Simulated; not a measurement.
A starting guess for HfScTaN$_{3}$:

```
CELL_PARAMETERS angstrom
      3.20000     0.00000     0.00000
     -1.60000     2.77128     0.00000
      0.00000     0.00000     7.86000
ATOMIC_POSITIONS crystal
  Hf 0.00000 0.00000 0.00000
  Sc 0.33333 0.66667 0.33333
  Ta 0.66667 0.33333 0.66667
  N  0.66667 0.33333 0.16667
  N  0.00000 0.00000 0.50000
  N  0.33333 0.66667 0.83333
```

**Question.** What pressure and largest force component does PBE (plane waves, PAW) find here?

**Answer.** -8.3 GPa and 0.66 eV/Å.

**Question.** Cell and atoms are relaxed under the start's symmetry. What changes?

**Answer.** The volume shrinks by 3.1 % and the energy changes by -16 meV/atom; space group P3m1. Structure at the end of this first relaxation, on a coarse k-mesh:
```
CELL_PARAMETERS angstrom
      3.17257     0.00000     0.00000
     -1.58628     2.74752     0.00000
      0.00000     0.00000     7.74870
ATOMIC_POSITIONS crystal
  Hf 0.00000 0.00000 0.99600
  Sc 0.33333 0.66667 0.33839
  Ta 0.66667 0.33333 0.66714
  N  0.66667 0.33333 0.16411
  N  0.00000 0.00000 0.50499
  N  0.33333 0.66667 0.82937
```

The start of the workflow was typed in or built on a structure type; neither database checked (COD, Materials Project) lists it. Whether it is the stable phase at ambient conditions was not checked. Symmetry was held in the PBE relaxation; its stability against distortions is not shown here. The run is not spin-polarised. Scalar-relativistic: spin–orbit coupling is off unless named, which matters more the heavier the elements.

Potentials: the later of the program's two PAW sets.
